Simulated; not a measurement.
Input file for the program:

Input:
```yaml
crystal:
  lattice:
    - [0.0, 2.7718419277, 2.7718419277]
    - [2.7718419277, 0.0, 2.7718419277]
    - [2.7718419277, 2.7718419277, 0.0]
  atoms:
    - { symbol: Ba, position: [0.0, 0.0, 0.0] }
    - { symbol: O, position: [0.5, 0.5, 0.5] }
kpoints:
  mp_grid: { grid: [7, 7, 7] }
  band_path:
    path:
      - [[0.0, 0.0, 0.0], [0.5, 0.0, 0.5], [0.625, 0.25, 0.625]]  # Γ-X-U
      - [[0.375, 0.375, 0.75], [0.0, 0.0, 0.0], [0.5, 0.5, 0.5], [0.5, 0.25, 0.75], [0.5, 0.0, 0.5]]  # K-Γ-L-W-X
      - [VBM, CBM]
    npoints: 12
hamiltonian:
  xc: r2scan
  pseudopotentials: { paw: { folder: ./paw }, kind: paw_fr }
magnetization: { noncollinear: true, spin_orbit: true }
scf:
  n_extra_bands: 12
  convergence: { dr2_threshold: 0.0000000001 }
  occupations: { method: gaussian, width: 0.01 }
checkpoint: { write: soc.run }
output: { eigenvalues: true }
```

Output (shortened):

```
Pseudopotential: Ba, paw, valence charge 10
Pseudopotential: O, paw, valence charge 6
Functional definition: r2SCAN
non-collinear run that drives no moment, with spin-orbit …
Crystal: 2 atoms, lattice volume = 42.593 Å³
Basis set: ecut = 500 eV, 1067 PW (Γ), exchange–correlation on 120×120×120 points (64 copies of the dense FFT grid, shifted against one another)
Bands: 28, of which v1, the nominal top of the filled ones, is band 16 counted from 1 (15 counted from 0)
Symmetry: 48 space group operations + 48 with time reversal
k-points: 20 of 343
Projection manifold: j_resolved (fully-relativistic pseudo-atomic orbitals)
SCF iter   1: F=—  HF=-6522.708897 eV  |F-HF|=—  |Δ(HF+E_count)|=         —  Δρ=7.86e-2  dr2=2.05e0  dr2_τ=4.88e-3  dr2_m=0.00e0 (ungated)  ethr=3.10e-3  |M|=0.00e0 ∫|m|=0.00e0 μB  |m|>n=0.0e0 m-floor=0.0e0 τ_xc=0.0e0  β_m=0.30  ⟨swp⟩=9.8  Hψ=1895  notcnv=0  defer=20
preconditioner: auto → none
SCF iter   2: F=—  HF=-6522.592017 eV  |F-HF|=—  |Δ(HF+E_count)|=   1.17e-1  Δρ=2.39e-2  dr2=3.80e-1  dr2_τ=1.63e-2  dr2_m=0.00e0 (ungated)  ethr=3.10e-3  |M|=0.00e0 ∫|m|=0.00e0 μB  |m|>n=0.0e0 m-floor=0.0e0 τ_xc=0.0e0  β_m=0.28  ⟨swp⟩=2.6  Hψ=589  notcnv=0  defer=112
SCF iter   3: F=—  HF=-6522.581517 eV  |F-HF|=—  |Δ(HF+E_count)|=   1.05e-2  Δρ=1.62e-2  dr2=1.15e-1  dr2_τ=1.28e-3  dr2_m=0.00e0 (ungated)  ethr=2.38e-3  |M|=0.00e0 ∫|m|=0.00e0 μB  |m|>n=0.0e0 m-floor=0.0e0 τ_xc=0.0e0  β_m=0.59  ⟨swp⟩=2.2  Hψ=349  notcnv=0  defer=112
SCF iter   4: F=—  HF=-6522.640985 eV  |F-HF|=—  |Δ(HF+E_count)|=   5.95e-2  Δρ=4.36e-3  dr2=1.01e-2  dr2_τ=1.58e-4  dr2_m=0.00e0 (ungated)  ethr=7.16e-4  |M|=0.00e0 ∫|m|=0.00e0 μB  |m|>n=0.0e0 m-floor=0.0e0 τ_xc=0.0e0  β_m=0.56  ⟨swp⟩=3.0  Hψ=428  notcnv=0  defer=112
SCF iter   5: F=—  HF=-6522.639214 eV  |F-HF|=—  |Δ(HF+E_count)|=   1.77e-3  Δρ=7.88e-4  dr2=3.15e-4  dr2_τ=3.76e-6  dr2_m=0.00e0 (ungated)  ethr=6.31e-5  |M|=0.00e0 ∫|m|=0.00e0 μB  |m|>n=0.0e0 m-floor=0.0e0 τ_xc=0.0e0  β_m=0.78  ⟨swp⟩=2.0  Hψ=344  notcnv=0  defer=112
SCF iter   6: F=—  HF=-6522.639194 eV  |F-HF|=—  |Δ(HF+E_count)|=   2.06e-5  Δρ=3.73e-4  dr2=8.42e-5  dr2_τ=9.56e-7  dr2_m=0.00e0 (ungated)  ethr=1.97e-6  |M|=0.00e0 ∫|m|=0.00e0 μB  |m|>n=0.0e0 m-floor=0.0e0 τ_xc=0.0e0  β_m=0.74  ⟨swp⟩=2.3  Hψ=378  notcnv=0  defer=112
SCF iter   7: F=—  HF=-6522.639178 eV  |F-HF|=—  |Δ(HF+E_count)|=   1.62e-5  Δρ=1.20e-4  dr2=9.07e-6  dr2_τ=2.68e-8  dr2_m=0.00e0 (ungated)  ethr=5.26e-7  |M|=0.00e0 ∫|m|=0.00e0 μB  |m|>n=0.0e0 m-floor=0.0e0 τ_xc=0.0e0  β_m=0.87  ⟨swp⟩=2.0  Hψ=259  notcnv=0  defer=112
SCF iter   8: F=—  HF=-6522.639176 eV  |F-HF|=—  |Δ(HF+E_count)|=   1.32e-6  Δρ=8.58e-6  dr2=5.93e-8  dr2_τ=2.96e-10  dr2_m=0.00e0 (ungated)  ethr=5.67e-8  |M|=0.00e0 ∫|m|=0.00e0 μB  |m|>n=0.0e0 m-floor=0.0e0 τ_xc=0.0e0  β_m=0.90  ⟨swp⟩=2.0  Hψ=280  notcnv=0  defer=112
SCF iter  10: F=-6522.639176 eV  HF=-6522.639176 eV  |F-HF|=9.09e-13  |Δ(HF+E_count)|=  8.46e-11  Δρ=1.18e-7  dr2=4.48e-12  dr2_τ=9.87e-14  dr2_m=0.00e0 (ungated)  ethr=1.00e-12  |M|=0.00e0 ∫|m|=0.00e0 μB  |m|>n=0.0e0 m-floor=0.0e0 τ_xc=0.0e0  ⟨swp⟩=1.0  Hψ=750  notcnv=0
SCF 1 converged in 10 iterations: F = -6522.639176 eV  dr2 = 4.48e-12
NSCF: frozen V_eff on 16 k-points
NSCF: frozen V_eff on 16 k-points
NSCF: frozen V_eff on 16 k-points
NSCF: frozen V_eff on 4 k-points
NSCF: frozen V_eff on 6 k-points
NSCF: frozen V_eff on 3 k-points
NSCF: frozen V_eff on 3 k-points
NSCF: frozen V_eff on 3 k-points
NSCF: frozen V_eff on 3 k-points
NSCF: frozen V_eff on 87 k-points
SCF converged after 10 iterations
Magnetization: |M| = 0.0000 μB,  M = (+0.0000, +0.0000, +0.0000) μB
Absolute magnetization: 0.0000 μB (∫|m|)
  site 0: m = (+0.0000, +0.0000, +0.0000) μB, |m| = 0.0000 μB  (R = 1.14 Å)
  site 1: m = (+0.0000, +0.0000, +0.0000) μB, |m| = 0.0000 μB  (R = 1.14 Å)
Free energy (F): -6522.639176 eV
Harris-Foulkes:  -6522.639176 eV  (|F-HF|=9.09e-13)
Internal energy: -6522.639176 eV  (E = F + TS)
E sigma→0 (E₀):  -6522.639176 eV
Fermi energy:    9.539432 eV
--- Per-component energies (eV) ---
  E_band       = -24.721187
  E_kinetic    = 330.563488
  E_local      = -588.493784  (includes V_loc(G=0)·N_el)
  E_nonlocal   = 143.153506
  E_hartree    = 203.191688
  E_xc         = -256.604745
  E_vxc        = -244.174178  (∫ρ·V_xc dr)
  E_paw        = -5374.833812  (= ΣΔE_a)
  E_vpaw       = -85.978523  (= ΣTr[D̂ρ^β])
  E_aug_tail   = 0.000262  (compensation charges beyond the density's cutoff)
  E_vtau       = 13.824620  (kinetic-family band-sum trace: ∫τ·v_τ [+ j·A + Jᵃ·Aᵃ] dr)
  E_ewald      = -979.654069
  E_core_change = 0.038290  (= ΣΔE_core)
  E_smearing   =  0.000000  (= −TS)
  E_closure    = 0.000000  (closes the sum)
  Σ components = -6522.639176   (vs F -6522.639176, Δ=0.00e0)
  [band-id]    e_kinetic+e_local+e_nonlocal+2·e_hartree+e_vxc+e_vpaw+e_augmentation_tail+e_vtau = -24.721233   (vs E_band -24.721187, Δ=-4.63e-5)
--- Band table (eV; the first three rows and the last of 20) ---
  k-point 0: bands = ["-18.2181", "-18.2181", "-7.6530", "-7.6530", "-3.8030", "-3.8030", "-1.7091", "-1.7091", "-1.7091", "-1.7091", "7.7845", "7.7845", "7.8882", "7.8882", "7.8882", "7.8882", "12.5087", "12.5087", "13.4790", "13.4790", "13.4790", "13.4790", …
  k-point 1: bands = ["-18.1688", "-18.1688", "-7.7853", "-7.7853", "-3.8163", "-3.8163", "-1.7718", "-1.7718", "-1.7319", "-1.7319", "7.4842", "7.4842", "7.6142", "7.6142", "7.6590", "7.6590", "13.1303", "13.1303", "13.4070", "13.4070", "13.8258", "13.8258", …
  k-point 2: bands = ["-18.0547", "-18.0547", "-8.0839", "-8.0839", "-3.8463", "-3.8463", "-1.9041", "-1.9041", "-1.7820", "-1.7820", "6.8614", "6.8614", "7.1778", "7.1778", "7.2050", "7.2050", "13.1584", "13.1584", "14.7459", "14.7459", "14.8233", "14.8233", …
  k-point 19: bands = ["-17.8753", "-17.8753", "-8.0634", "-8.0634", "-4.4147", "-4.4147", "-2.7840", "-2.7840", "-2.1106", "-2.1106", "6.9911", "6.9911", "7.8236", "7.8236", "8.1413", "8.1413", "12.8348", "12.8348", "13.9132", "13.9132", "15.9656", …
```

Cost: very roughly 24 core-seconds on shared cores.

Space group Fm-3m (rock salt). The r²SCAN relaxation kept the symmetry of its start.

Potentials: the earlier of the program's two PAW sets. The files were generated under PBE; for other functionals the program regenerates the frozen cores, and for LDA and PBEsol the local potential too.

The program is a plane-wave DFT code.
